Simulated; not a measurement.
Generalised stacking fault of NbC (rock salt) on the {100} plane. The cell below holds the perfect crystal with the plane normal along z; tilting its third vector by the shift puts one fault into each cell, between planes 2.24 Å apart, at fixed cell height.

```
NbC
1.0
    3.17148     0.00000     0.00000
    0.00000     3.17148     0.00000
    1.58574     1.58574     6.72773
Nb C
3 3
Direct
  0.00000   0.00000   0.83333
  0.33333   0.33333   0.16667
  0.66667   0.66667   0.50000
  0.50000   0.50000   0.83333
  0.83333   0.83333   0.16667
  0.16667   0.16667   0.50000
```

In-plane vectors a = (3.171, 0.000) Å, b = (0.000, 3.171) Å, area 10.06 Å². The shift is x·a + y·b, and the map repeats with period 1 in x and y. The shift is rigid: no atom relaxes. γ = [E(shift) − E(0)] / area.

Method: PBE (plane waves to 420 eV, PAW, scalar-relativistic). k mesh 13×13×13 (Γ-centred), Fermi-Dirac smearing 0.05 eV. Energies are extrapolated to zero smearing. Points where atoms come too close for the PAW data are left out (x in tables, blank in figures). With partly filled bands, the k mesh leaves noise in γ, roughly 0.02 J/m² as judged from a few cases. Faults lie only 6.7 Å apart, and holding the cell height and the atoms raises γ above its relaxed value. NbC is run without spin polarisation. NbC was relaxed with its symmetry unable to fall. The zero of γ is zero shift. The last digit holds for this mesh only.

γ (J/m²), with x across and y down:

```
y \ x  0.000  0.167  0.333  0.500  0.667  0.833
-----  -----  -----  -----  -----  -----  -----
0.000   0.00   0.96   2.72   3.56   2.72   0.96
0.167   0.96   1.86   3.67   4.54   3.67   1.86
0.333   2.72   3.67      x      x      x   3.67
0.500   3.56   4.54      x      x      x   4.54
0.667   2.72   3.67      x      x      x   3.67
0.833   0.96   1.86   3.67   4.54   3.67   1.86
```

### Question
Where does the grid have local minima besides zero shift?

### Answer
No grid point is one.

### Question
Stepping between nearest grid points (4 neighbours each), what is the highest γ met on the easiest way from zero shift to the shift a?

### Answer
3.56 J/m².

(The slope of γ gives the shear force per area between the displaced halves; near zero shift its curvature is an elastic stiffness.)
